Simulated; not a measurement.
Formation energies at 0 K from LDA (plane waves, PAW), against the elements in the same set-up, with no fitted corrections:

```tsv
phase	ΔH_f (eV/atom)
AlCu3, Cu3Au type	-0.199
AlCu, CsCl type	-0.163
Al2Cu, fluorite or antifluorite type	-0.215
```

Task: Is Al2Cu, fluorite or antifluorite type stable against these phases and the elements?

Result: The lowest competing mixture is 0.67 AlCu + 0.33 Al (fractions of atoms) at -0.109 eV/atom, so it lies 106 meV/atom below it and is stable within this set. The set holds only these three cubic compounds. It lacks the usual tetragonal Al2Cu (θ phase), monoclinic AlCu and Al4Cu9, which could change the result.

Not the usual ambient phase: Al2Cu, fluorite or antifluorite type. Standing as an ambient phase not checked: AlCu3, Cu3Au type; AlCu, CsCl type. Unstable at this level: AlCu, CsCl type. All cells were relaxed under the symmetry of their starts (and spin orders); stability against distortions was not tested throughout. Rows with no word on spin ran without spin polarisation.

Potentials: the later of the program's two PAW sets.

Formation energies count from the lowest solids of the elements computed at the same level, not from gases.
